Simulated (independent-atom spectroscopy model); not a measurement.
## Na₂V₂ZnO₇: electron backscattering and penetration

Material: Na₂V₂ZnO₇, density 2.945 g/cm³ (from a DFT-relaxed cell). Monte Carlo simulation with 6000 electron tracks, free-atom Dirac elastic cross sections and the Joy-Luo stopping power; no straggling, secondaries or channelling.

Beam tilt 0° from the normal.

```csv
beam (keV),backscatter coefficient,mean exit energy / beam energy,depth holding 99 % of tracks (nm),median deposition depth (nm),radius holding 90 % of exits (nm)
3,0.19,0.64,130,46,72
5,0.19,0.63,290,100,170
30,0.18,0.62,6000,2200,3700
```

Run: 1.1 s of CPU time on 1 thread of Intel(R) Xeon(R) Processor @ 2.60GHz (shared host), peak memory 0.87 GiB.
